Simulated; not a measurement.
Here is the system:

MgCN2:
```yaml
crystal:
  lattice:
    - [1.63061, 0.94143, 4.71539]
    - [-1.63061, 0.94143, 4.71539]
    - [0.00000, -1.88287, 4.71539]
  atoms:
    - { symbol: Mg, position: [0.00000, 0.00000, 0.00000] }
    - { symbol: C, position: [0.50000, 0.50000, 0.50000] }
    - { symbol: N, position: [0.41310, 0.41310, 0.41310] }
    - { symbol: N, position: [0.58690, 0.58690, 0.58690] }
```

This is the PBEsol-relaxed structure. Cartesian axes are those of the cell as given.

All from DFT-PBEsol with PAW potentials, unless another level is named. Give the bulk modulus (Birch–Murnaghan fit).

92.4 GPa.

Give the highest zone-centre frequency (without LO–TO term).

2116 cm⁻¹.

Give the elastic constants (relaxed ions, GPa).

C11 = 147, C12 = 45.1, C13 = 60.1, C14 = -4.2, C33 = 380, C44 = 3.1.

Space group R-3m. The first step of the workflow began from a Materials Project structure, measured or hypothetical; the Crystallography Open Database copy checked does not list it. Whether it is the stable phase at ambient conditions was not checked. The cell was relaxed with PBEsol under the symmetry of its start; of distortions, only those at the zone centre were tested.

Potentials: the later of the program's two PAW sets.
